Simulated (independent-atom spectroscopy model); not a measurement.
Ion backscattering of Al₉Fe₂

Material: Al₉Fe₂, density 3.533 g/cm³ (from a DFT-relaxed cell). Simulated ion backscattering from a thin film (Rutherford cross sections with L'Ecuyer screening, mean atomic weights, no energy loss or resonances); ideal resolution, and atoms about as light as the ion give no peak.

Conditions: 1 MeV ⁴He ions, scattering angle 170°.

```
energy (keV)  assignment  relative intensity  kinematic factor  cross section (b/sr)
         553          Al               100.0            0.5525                 0.848
         752          Fe                91.5            0.7520                  3.49
```

Task: How do the shares of the listed intensity compare with the atomic fractions?

Result: Al: 52.2 % of the intensity, 81.8 % of the atoms; Fe: 47.8 % of the intensity, 18.2 % of the atoms. The Rutherford cross section grows roughly as Z².
